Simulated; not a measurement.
## Property card for MnO

MnO:
```xyz
8
Lattice="3.1592 0.0000 0.0000 0.0000 4.4191 0.0000 0.0000 0.0000 6.2251" Properties=species:S:1:pos:R:3 pbc="T T T"
Mn     0.0000     2.2096     3.9372
Mn     1.5796     0.0000     2.2880
Mn     0.0000     2.2096     0.8246
Mn     1.5796     0.0000     5.4006
O      1.5796     2.2096     5.4756
O      0.0000     0.0000     0.7495
O      0.0000     0.0000     3.8621
O      1.5796     2.2096     2.3631
```
The run is spin-polarised; directions of the spins, atom by atom: ↓ ↓ ↑ ↑ 0 0 0 0.

Space group Pmmn (No. 59); conventional cell a = 3.1592 Å, b = 4.4191 Å, c = 3.1126 Å, α = β = γ = 90.00°.

Method: the unnamed program at the HSE06 level (PAW). Structure relaxed to zero pressure with the same functional. Other levels are named where they apply.

### Cell and energy

Volume per atom: 10.86 Å³
Density: 5.42 g/cm³

### Electronic structure

- Band gap = 2.43 eV (indirect)
- Valence-band maximum = at R (k = 0.500, 0.500, 0.500 in fractions of the reciprocal vectors)
- Conduction-band minimum = at Γ
- Smallest direct gap on the standard path = 3.38 eV

### Magnetism

* **Magnetic order**: antiferromagnetic
* **Net moment**: 0.00 μB per atom

### Mechanics

- Bulk modulus (Birch–Murnaghan fit): 1590 kbar
- Pressure derivative B′: 4.1

### Charges

- Bader charges: Mn +1.49, O -1.49 e

The first step of the workflow began from a Materials Project structure, measured or hypothetical; the Crystallography Open Database copy checked does not list it. It is the usual rocksalt phase (space group No. 225 when undistorted), slightly distorted, with a spin order other than the one measured at low temperature. The cell was relaxed with HSE06 under the symmetry of its start, as lowered by the spin order; its stability against distortions is not shown here. The final state is antiferromagnetic, the only order run, not a proven ground state. Other orbital occupations within this spin state were not tried. The hybrid was solved on a coarse mesh, the path and, where they were found, the r²SCAN edge points; its band edges are the extreme levels among these. Point labels and valley counts follow the cell and symmetry of the run, lower than the named group.

Potentials: the later of the program's two PAW sets.
